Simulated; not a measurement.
A run. Input:

Input:
```yaml
crystal:
  lattice:
    - [2.45312319, 0.0, 0.0]
    - [-1.226561595, 2.1244670012, 0.0]
    - [0.0, 0.0, 6.7693199264]
  atoms:
    - { symbol: C, position: [0.0, 0.0, 0.25] }
    - { symbol: C, position: [0.0, 0.0, 0.75] }
    - { symbol: C, position: [0.3333333333, 0.6666666667, 0.25] }
    - { symbol: C, position: [0.6666666667, 0.3333333333, 0.75] }
kpoints:
  mp_grid: { grid: [19, 19, 6] }
  band_path:
    path:
      - [[0.0, 0.0, 0.0], [0.5, 0.0, 0.0], [0.3333333333, 0.3333333333, 0.0], [0.0, 0.0, 0.0], [0.0, 0.0, 0.5], [0.5, 0.0, 0.5], [0.3333333333, 0.3333333333, 0.5], [0.0, 0.0, 0.5]]  # Γ-M-K-Γ-A-L-H-A
      - [[0.5, 0.0, 0.5], [0.5, 0.0, 0.0]]  # L-M
      - [[0.3333333333, 0.3333333333, 0.5], [0.3333333333, 0.3333333333, 0.0]]  # H-K
    npoints: 12
hamiltonian:
  xc: r2scan
  dispersion: d4
  pseudopotentials: { kind: paw }
scf:
  n_extra_bands: 8
  convergence: { dr2_threshold: 0.0000000001 }
  occupations: { method: gaussian, width: 0.05 }
checkpoint: { write: metal.run }
output:
  forces: true
  stress: true
  eigenvalues: true
  cutoff_correction: 700 eV
  dos:
    e_range: [-15.0, 12.0]
    de: 0.05
    nscf_kmesh: { grid: [29, 29, 9] }
    projected: { site_lists: { cell: [C] } }
```

Output (shortened):

```
Pseudopotential: C, paw, valence charge 4
Functional definition: r2SCAN
Crystal: 4 atoms, lattice volume = 35.279 Å³
Basis set: ecut = 500 eV, 919 PW (Γ), exchange–correlation on 72×72×200 points (64 copies of the dense FFT grid, shifted against one another)
Bands: 16, of which v1, the nominal top of the filled ones, is band 8 counted from 1 (7 counted from 0)
Symmetry: 24 space group operations
Space group: P63/mmc (ITA 194), of the structure as read, at distance tolerance 3.3e-5 Å
k-points: 160 of 2166
SCF iter   1: F=—  HF=-1006.896901 eV  |F-HF|=—  |Δ(HF+E_count)|=         —  Δρ=7.44e-3  dr2=5.84e-3  dr2_τ=8.31e-1  ethr=1.77e-3  ⟨swp⟩=6.3  Hψ=13397  notcnv=0  defer=168
preconditioner: auto → none
SCF iter   2: F=—  HF=-1006.972326 eV  |F-HF|=—  |Δ(HF+E_count)|=   7.54e-2  Δρ=4.70e-3  dr2=2.29e-3  dr2_τ=1.35e-4  ethr=3.65e-5  ⟨swp⟩=2.0  Hψ=5966  notcnv=0  defer=434
SCF iter   3: F=—  HF=-1006.972662 eV  |F-HF|=—  |Δ(HF+E_count)|=   3.35e-4  Δρ=1.82e-3  dr2=6.37e-4  dr2_τ=8.60e-5  ethr=1.43e-5  ⟨swp⟩=2.3  Hψ=3523  notcnv=0  defer=434
SCF iter   4: F=—  HF=-1006.972550 eV  |F-HF|=—  |Δ(HF+E_count)|=   1.11e-4  Δρ=6.26e-4  dr2=6.37e-5  dr2_τ=3.30e-6  ethr=3.98e-6  ⟨swp⟩=2.6  Hψ=3471  notcnv=0  defer=434
SCF iter   5: F=—  HF=-1006.972542 eV  |F-HF|=—  |Δ(HF+E_count)|=   8.41e-6  Δρ=2.59e-4  dr2=1.07e-5  dr2_τ=1.25e-6  ethr=3.98e-7  ⟨swp⟩=2.1  Hψ=3331  notcnv=0  defer=434
SCF iter   6: F=—  HF=-1006.972542 eV  |F-HF|=—  |Δ(HF+E_count)|=   5.40e-7  Δρ=5.38e-5  dr2=4.91e-7  dr2_τ=2.23e-8  ethr=6.67e-8  ⟨swp⟩=2.0  Hψ=3315  notcnv=0  defer=434
SCF iter   7: F=—  HF=-1006.972541 eV  |F-HF|=—  |Δ(HF+E_count)|=   3.93e-7  Δρ=8.71e-6  dr2=1.14e-8  dr2_τ=6.44e-10  ethr=3.07e-9  ⟨swp⟩=2.9  Hψ=3640  notcnv=0  defer=434
SCF iter   8: F=-1006.972541 eV  HF=-1006.972541 eV  |F-HF|=1.00e-11  |Δ(HF+E_count)|=   1.36e-9  Δρ=7.91e-7  dr2=8.56e-11  dr2_τ=2.86e-12  ethr=1.00e-12  ⟨swp⟩=8.2  Hψ=13548  notcnv=0
SCF 1 converged in 8 iterations: F = -1006.972541 eV  dr2 = 8.56e-11
NSCF: frozen V_eff on 111 k-points
NSCF: frozen V_eff on 425 k-points
SCF converged after 8 iterations
Free energy (F): -1006.972541 eV
Harris-Foulkes:  -1006.972541 eV  (|F-HF|=1.00e-11)
Internal energy: -1006.972541 eV  (E = F + TS)
E sigma→0 (E₀):  -1006.972541 eV
Estimated correction to a cutoff of 700 eV: -0.009699 eV
Fermi energy:    6.995015 eV
--- Per-component energies (eV) ---
  E_band       = -45.094069
  E_kinetic    = 364.033915
  E_local      = -620.278149  (includes V_loc(G=0)·N_el)
  E_nonlocal   = 107.914601
  E_hartree    = 188.762331
  E_xc         = -189.059734
  E_vxc        = -261.837412  (∫ρ·V_xc dr)
  E_paw        = -403.558643  (= ΣΔE_a)
  E_vpaw       = -27.067575  (= ΣTr[D̂ρ^β])
  E_aug_tail   = 0.000021  (compensation charges beyond the density's cutoff)
  E_vtau       = 14.615746  (kinetic-family band-sum trace: ∫τ·v_τ [+ j·A + Jᵃ·Aᵃ] dr)
  E_ewald      = -454.384065
  E_disp       = -0.303725  (pairwise vdW)
  E_core_change = -0.099095  (= ΣΔE_core)
  E_smearing   =  0.000000  (= −TS)
  E_closure    =  0.000000  (closes the sum)
  Σ components = -1006.972541   (vs F -1006.972541, Δ=0.00e0)
  [band-id]    e_kinetic+e_local+e_nonlocal+2·e_hartree+e_vxc+e_vpaw+e_augmentation_tail+e_vtau = -45.094189   (vs E_band -45.094069, Δ=-1.20e-4)
--- Forces (eV/Å), atoms counted from 1 ---
  atom   1  C      0.00000000     0.00000000     0.00000000
  atom   2  C      0.00000000     0.00000000     0.00000000
  atom   3  C      0.00000000     0.00000000     0.00000000
  atom   4  C      0.00000000     0.00000000     0.00000000
  max |Σ_I F_I| component: 1.11e-16 eV/Å
--- Stress (GPa, compression-positive) ---
        0.031307       0.000000       0.000000
        0.000000       0.031307       0.000000
        0.000000       0.000000      -0.042971
  P = ⅓ Tr σ = 0.0065 GPa (0.065 kbar)
--- Band table (eV; the first three rows and the last of 160) ---
  k-point 0: bands = ["-14.0496", "-13.7730", "-2.0819", "-0.1547", "3.7227", "3.7227", "3.7400", "3.7400", "11.2821", "15.7288", "15.7288", "15.7792", "15.7792", "17.8352", "19.4090", "19.6250"]
  k-point 1: bands = ["-14.0320", "-13.7926", "-1.9724", "-0.3118", "3.7239", "3.7239", "3.7389", "3.7389", "11.6273", "15.7321", "15.7321", "15.7758", "15.7758", "17.1286", "19.4193", "19.6051"]
  k-point 2: bands = ["-13.9834", "-13.8453", "-1.6629", "-0.7133", "3.7270", "3.7270", "3.7357", "3.7357", "12.5871", "15.6136", "15.7411", "15.7411", "15.7664", "15.7664", "19.4511", "19.5567"]
  k-point 159: bands = ["-7.0423", "-7.0423", "-6.1664", "-6.1664", "-4.1070", "-4.1070", "6.3980", "6.3980", "7.5077", "7.5077", "17.5731", "17.5731", "21.2588", "21.2588", "22.0377", "22.0377"]
```

Cost: around 40 core-seconds (rough) on shared cores.

Space group P6_3/mmc (graphite). The cell was relaxed with r²SCAN+D4 under the symmetry of its start; of distortions, only those at the zone centre were tested.

Potentials: the later of the program's two PAW sets.

The program is a plane-wave DFT code.
